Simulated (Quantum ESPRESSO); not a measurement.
**Kohn-Sham bands of Te₂W monolayer**

```
Te2W
1.0
    3.56155     0.00000     0.00000
   -1.78078     3.08439     0.00000
    0.00000     0.00000    17.58768
Te W
2 1
Direct
  0.33333   0.66667   0.89801
  0.33333   0.66667   0.10199
  0.66667   0.33333   0.00000
```

Materials Project entry mp-1019322; symmetrised, unrelaxed at this level. Level: PBEsol, no spin polarisation, no spin-orbit coupling; pw.x of Quantum ESPRESSO at 66 Ry with PseudoDojo potentials, 12×12×1 k-points, Wannier90. Density: 12×12×1 mesh, cold smearing 0.01 Ry. The layer is cut from the bulk entry, unrelaxed, and repeats every 17.6 Å along c. Spin-orbit coupling is left out although heavy elements are present.

Task: List the Kohn-Sham levels between −8 and 4.0 eV relative to the valence-band maximum at the high-symmetry points, as a band run of pw.x on that density gives them (levels within 2 meV counted together).

Result: 
```json
[
 {"point": "Γ", "k (reciprocal lattice)": "0.000 0.000 0.000", "levels (eV)": "-5.55, -1.88 (×2), -1.87, -0.95 (×2), -0.44, 3.05 (×2), 3.35 (×2)"},
 {"point": "M", "k (reciprocal lattice)": "0.500 0.000 0.000", "levels (eV)": "-5.92, -4.72, -3.59, -2.48, -1.72, -0.95, -0.57, 1.70, 2.02, 2.92, 3.45, 3.99"},
 {"point": "K", "k (reciprocal lattice)": "0.333 0.333 0.000", "levels (eV)": "-4.99, -4.72, -4.06, -3.18, -3.15, -1.81, 0.00, 1.01, 2.15, 2.85"}
]
```
